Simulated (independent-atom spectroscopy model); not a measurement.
Model calculation of the angle-resolved photoelectron peak ratio of a uniform film on a substrate, with effective attenuation lengths from TPP-2M inelastic mean free paths (nominal band gaps) corrected for elastic scattering by the single-scattering albedo, Dirac-Hartree-Slater cross sections, magic-angle geometry in the dipole approximation. Angles are from the surface normal. Film InP (4.3 g/cm³) on GaN (6.15 g/cm³), photon energy 5414.7 eV, peaks In 2p3/2 (film) and Ga 2s (substrate).

Attenuation lengths: 3.14 nm for the film peak in the film, 6.86 nm for the substrate peak in the film and 5.36 nm in the substrate.

Task: The model is R = R∞·[1 − exp(−d/(L_f cos θ))]/exp(−d/(L_s cos θ)), with L_f and L_s the lengths of the film and substrate peaks in the film, and R∞ = 1.650 the ratio of the two bulk signals. How thick is the film?

| emission angle (°) | film/substrate ratio |
| --- | --- |
| 0 | 10.8 |
| 10 | 11.1 |
| 20 | 12.2 |
| 30 | 14.6 |
| 40 | 19.5 |
| 45 | 24.0 |
| 50 | 31.4 |
| 55 | 44.8 |

Result: d = 13 nm. At normal emission 1 − exp(−d/L_f) = 0.984 and exp(−d/L_s) = 0.150, which gives R ≈ 10.8.
